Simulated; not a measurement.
PbCl$_{2}$:
```cif
data_Cl8Pb4
_chemical_formula_sum 'Pb4 Cl8'
_space_group_name_H-M_alt 'Pnma'
_space_group_IT_number 62
_space_group_name_Hall '-P 2ac 2n'
_cell_length_a 7.80118
_cell_length_b 4.57965
_cell_length_c 9.47876
_cell_angle_alpha 90.000
_cell_angle_beta 90.000
_cell_angle_gamma 90.000
loop_
_space_group_symop_operation_xyz
  'x, y, z'
  '-x, -y, -z'
  '-x+1/2, -y, z+1/2'
  'x+1/2, y, -z+1/2'
  'x+1/2, -y+1/2, -z+1/2'
  '-x+1/2, y+1/2, z+1/2'
  '-x, y+1/2, -z'
  'x, -y+1/2, z'
loop_
_atom_site_label
_atom_site_type_symbol
_atom_site_symmetry_multiplicity
_atom_site_Wyckoff_symbol
_atom_site_fract_x
_atom_site_fract_y
_atom_site_fract_z
_atom_site_occupancy
Pb1 Pb 4 c 0.23489 0.25000 0.92136 1
Cl1 Cl 4 c 0.14149 0.25000 0.58474 1
Cl2 Cl 4 c 0.00805 0.25000 0.15214 1
```

Relaxed at zero pressure with plane-wave PAW PBE.

Task: The volume is raised by 3 % and shape and atoms relax at that volume. What pressure results, and how do the axes share the change?

Result: -0.4 GPa; a 0.8 %, b 0.1 %, c 2.2 %; the energy rises by 1 meV/atom.

Task: Give the new structure.

Result: 
Space group Pnma (No. 62); a = 7.860 Å, b = 4.582 Å, c = 9.685 Å, α = β = γ = 90.00°

```json
[
 {"atom": "Pb", "site": "4c", "symmetry": ".m.", "x": "0.2345", "y": "0.2500", "z": "0.9284"},
 {"atom": "Cl", "site": "4c", "symmetry": ".m.", "x": "0.1412", "y": "0.2500", "z": "0.5866"},
 {"atom": "Cl", "site": "4c", "symmetry": ".m.", "x": "0.0046", "y": "0.2500", "z": "0.1490"}
]
```

The phase is kept; no other phase was compared at this pressure.

A made-up cell: these elements were put on the sites of a structure type; the Crystallography Open Database files this formula in space group No. 62, but the cells were not matched. Whether it is the stable phase at ambient conditions was not checked. The PBE relaxation kept the symmetry of its start; whether a distortion lowers the energy is not shown. Spin–orbit coupling is left out wherever it is not named.

Potentials: the later of the program's two PAW sets.
